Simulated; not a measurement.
## How NiS converges under different mixers and occupations

The cell (6 atoms) is NiS as a measured crystal structure (space group R3m). Source: COD entry 5000114, which need not be the ambient phase.

```xyz
6
Lattice="4.8095 2.7768 1.0500 -4.8095 2.7768 1.0500 0.0000 -5.5535 1.0500" Properties=species:S:1:pos:R:3 pbc="T T T"
Ni   -1.2670    0.7315    0.2772
Ni    0.0000   -1.4630    0.2772
Ni    1.2670    0.7315    0.2772
S     1.6218   -0.9363    1.9416
S     0.0000    1.8727    1.9416
S    -1.6218   -0.9363    1.9416
```

Numbers behind element symbols give the atom's place in this list.

All numbers below come from DFT, PBE, PAW, plane waves, scalar-relativistic.

```
Plane-wave cutoff : 420 eV
k-point mesh      : 6×6×6 (Γ-centred)
Occupations       : Fermi–Dirac smearing, 0.02 eV
Spin              : collinear, starting moments Ni1 2.00, Ni2 -2.00, Ni3 2.00 μB
```

The starting density is a sum of atomic densities. β is the mixing step of the charge; the magnetisation has a step of its own, which the program sets unless it is named.

Only one magnetic start was run, with no search, so the state need not be the lowest.

Launched as:
```sh
dft run input.yaml --threads 2 --pin off --max-ram 5120MiB --backend cpu --events-out ev --progress --plain --runs-dir out
```

Machine: 2 threads of Arm Neoverse V2 (shared host).

Each row changes the named settings. The search for lower states is off throughout, and rows that name a mixer don't switch to direct minimisation unless they say so. “A, then B” is a new run with the settings A changed by B. Counts include iterations that the program adds to test a close or to solve more bands, and some failed runs stop two short of their limit.

| settings | iteration limit | outcome | wall time (s) | result against the default run |
| --- | --- | --- | --- | --- |
| default SCF settings | default | converged in 17 iterations | 54 | reference |
| direct minimisation with cold smearing | default | converged in 18 iterations | 150 | free energy shifted by +0.3 meV/atom, zero-width estimate unchanged, forces change by up to 0.001 eV/Å |
| linear mixing, β 0.3, no preconditioner | 60 | not converged after 60 iterations | 430 | cycles |
| linear mixing, β 0.3, no preconditioner, then mixing history raised to 8 | 60 | converged in 28 iterations | 76 | the same free energy |
| linear mixing, β 0.3, no preconditioner, then a switch to direct minimisation allowed after 20 iterations, with a limit of 60 | 60 | converged in 60 iterations | 620 | the same free energy |
| linear mixing, β 0.3, no preconditioner, then Kerker preconditioner added | 60 | not converged after 60 iterations | 210 | cycles |
| linear mixing, β 0.3, no preconditioner, then β lowered to 0.075 | 60 | not converged after 60 iterations | 92 | slow |
| Fermi–Dirac width 0.003 eV, no switch to direct minimisation | 60 | converged in 20 iterations | 53 | free energy shifted by +0.4 meV/atom, zero-width estimate unchanged, forces change by up to 0.003 eV/Å |
| cutoff 600 eV | default | converged in 17 iterations | 64 | free energy shifted by -1.5 meV/atom, forces change by up to 0.001 eV/Å |
| Fermi–Dirac smearing, width 1.2 eV | 60 | converged in 14 iterations | 51 | free energy shifted by -1603 meV/atom, zero-width estimate shifted by -136 meV/atom, so these numbers say nothing of the material, forces change by up to 0.788 eV/Å, pressure 19.3 GPa against -1.3 |
| Fermi–Dirac width 0.0005 eV, no switch to direct minimisation | 60 | converged in 19 iterations | 48 | free energy shifted by +0.4 meV/atom, zero-width estimate unchanged, forces change by up to 0.003 eV/Å |
| Fermi–Dirac width 0.01 eV, no switch to direct minimisation | 60 | converged in 16 iterations | 38 | free energy shifted by +0.3 meV/atom, zero-width estimate unchanged, forces change by up to 0.001 eV/Å |
| Methfessel–Paxton smearing, width 1.2 eV | 60 | converged in 17 iterations | 44 | free energy shifted by +40.0 meV/atom, zero-width estimate shifted by +16.8 meV/atom, so these numbers say nothing of the material, forces change by up to 0.112 eV/Å, pressure -2.4 GPa against -1.3 |
| iteration limit 5 | 5 | not converged after 5 iterations | 18 | cut off early |
| MSR1 mixing, preconditioner Resta | 60 | converged in 23 iterations | 59 | the same free energy, Resta's filter was dropped, as the levels read as a metal's, so the mixing went unfiltered |

With the default settings (MSR1 mixing, preconditioner Kerker) the run converges, non-magnetic, no gap on the k-mesh. At the default threshold and band count the same state takes 17 iterations at best (“default SCF settings”) and 60 at worst (“linear mixing, β 0.3, no preconditioner, then a switch to direct minimisation allowed after 20 iterations, with a limit of 60”). 4 of 15 runs gave no result.
